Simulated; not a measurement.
# Ga$_{2}$PN, first-principles data

Ga₂PN:
```
CELL_PARAMETERS angstrom
      3.50259     0.00000     0.00000
     -1.75130     3.03334     0.00000
      0.00000     0.00000     5.84321
ATOMIC_POSITIONS crystal
  Ga 0.00000 0.00000 0.46641
  Ga 0.66667 0.33333 0.03971
  P  0.00000 0.00000 0.86963
  N  0.66667 0.33333 0.37425
```

Space group P3m1 (No. 156); conventional cell a = b = 3.5026 Å, c = 5.8432 Å, α = β = 90.00°, γ = 120.00°.

Method: plane-wave PAW PBEsol. The cell and atoms are relaxed at this level. Other levels are named where they apply.

**Cell and energy**

| Item | Result |
|---|---|
| Volume per atom | 15.52 Å³ |
| Density | 4.93 g/cm³ |
| Formation energy from the elements (no fitted shifts) | -0.22 eV/atom |

**Electronic structure**

| Item | Value |
|---|---|
| Electronic character | metallic (no gap) |
| Density of states at the Fermi level | 0.09 states/eV per atom (mean over ±0.08 eV) |
| Gap with spin–orbit coupling | none (metallic) |

**Mechanics**

| Property | Result |
|---|---|
| Bulk modulus (Birch–Murnaghan fit) | 111 GPa |
| Pressure derivative B′ | 4.4 |

**Phonons**

| Quantity | Result |
|---|---|
| Highest zone-centre frequency | 564 cm^-1 |
| Zone-centre stability | no imaginary mode at Γ |

The start of the workflow was typed in or built on a structure type; neither database checked (COD, Materials Project) lists it. Its standing as an ambient phase is unchecked. The cell was relaxed with PBEsol under the symmetry of its start. As this level gives no gap, phonon frequencies hold no LO–TO term and depend on the k-mesh and smearing (Fermi–Dirac, 0.1 eV here). The references are the lowest solids computed at this level, not always the standard phases (solids in place of the gases). Scalar-relativistic: spin–orbit coupling is off unless named, which matters more the heavier the elements.

Potentials: the later of the program's two PAW sets.
